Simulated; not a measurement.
Q: Each is relaxed and computed with an electronic-structure code at the r²SCAN level (PAW). Which has the widest gap?
A) InSb, P6_3mc (In on 2b, Sb on 2b, In on 2a, Sb on 2a)
B) NbP, CsCl type
C) InMo2C, P6_3/mmc (In on 2d, Mo on 4f, C on 2a)
D) InP, P6_422 (In on 3c, P on 3d)

A: D, InP, P6_422 (In on 3c, P on 3d). InP: gap 0.41 eV; InSb: nearly gapless (0.04 eV on the k-mesh, less than the smearing width of 0.05 eV); NbP: metal; InMo2C: metal. Constructed cells (a structure type filled with these elements, in neither database checked): NbP, CsCl type; InP, P6_422 (In on 3c, P on 3d). Typed or built starts, not in the databases checked: InSb, P6_3mc (In on 2b, Sb on 2b, In on 2a, Sb on 2a); InMo2C, P6_3/mmc (In on 2d, Mo on 4f, C on 2a). Not the usual ambient phase: InP, P6_422 (In on 3c, P on 3d); InSb, P6_3mc (In on 2b, Sb on 2b, In on 2a, Sb on 2a). All cells were relaxed under the symmetry of their starts (and spin orders); stability against distortions was not tested throughout. Rows with no word on spin ran without spin polarisation. Scalar-relativistic: spin–orbit coupling is off unless named, which matters more the heavier the elements.

Potentials: the earlier of the program's two PAW sets. The files were generated under PBE; for other functionals the program regenerates the frozen cores, and for LDA and PBEsol the local potential too.
